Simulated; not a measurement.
TiB:
```
CELL_PARAMETERS angstrom
      2.98796     0.00000     0.00000
     -1.49398     2.58765     0.00000
      0.00000     0.00000    32.00000
ATOMIC_POSITIONS crystal
  B  0.33333 0.66667 0.50000
  B  0.66667 0.33333 0.50000
  Ti 0.00000 0.00000 0.54838
  Ti 0.00000 0.00000 0.45162
```
The layer is periodic in x and y and isolated along z.

Relaxed with r²SCAN+D4.

Q: Tabulate the total density of states from the unnamed program at the r²SCAN+D4 level (PAW).

A: States/eV per cell of 4 atoms, means over 0.25 eV bins, energy of the bin centre from the Fermi level.

```
E (eV)  total
------  -----
-7.85    0.44
-7.60    0.40
-7.35    0.37
-7.10    0.35
-6.85    0.57
-6.60    0.85
-6.35    0.88
-6.10    0.90
-5.85    0.94
-5.60    1.05
-5.35    0.85
-5.10    1.20
-4.85    1.21
-4.60    1.26
-4.35    1.68
-4.10    1.39
-3.85    1.31
-3.60    1.30
-3.35    1.43
-3.10    1.26
-2.85    1.27
-2.60    1.73
-2.35    1.79
-2.10    1.50
-1.85    1.19
-1.60    2.17
-1.35    2.10
-1.10    1.46
-0.85    1.27
-0.60    1.80
-0.35    5.03
-0.10    4.86
0.15     4.04
0.40     3.16
0.65     1.36
0.90     2.28
1.15     2.31
1.40     3.88
1.65     4.05
1.90     5.42
2.15     6.10
2.40     4.67
2.65     1.43
2.90     1.75
3.15     2.79
```

Space group P6/mmm (hexagonal MBene M2B2-type). The layer was typed in or built on a layer type; whether it exists free-standing was not checked. The cell was relaxed with r²SCAN+D4 under the symmetry of its start; whether a distortion lowers the energy is not shown. The run is not spin-polarised.

Potentials: the later of the program's two PAW sets.
